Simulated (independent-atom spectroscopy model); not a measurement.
Model calculation of the refractive index n = 1 − δ + i β from Henke atomic scattering factors, independent atoms; the tables cover 30 eV to 30 keV.

The intended calculation: Hf₉SiMo₄, density 11.864 g/cm³, photon energy 676.8 eV.

**Question.** This was typed. What does the program do?

```yaml
formula: Hf9SiMo4
density: 11.864   # g/cm3
photon_energy: 60000   # eV
```

**Answer.** It refuses the input: photon energy outside the tables. The typed 60000 eV is above 30 keV. The sound input gives δ = 2.587e-03 and β = 1.404e-03.
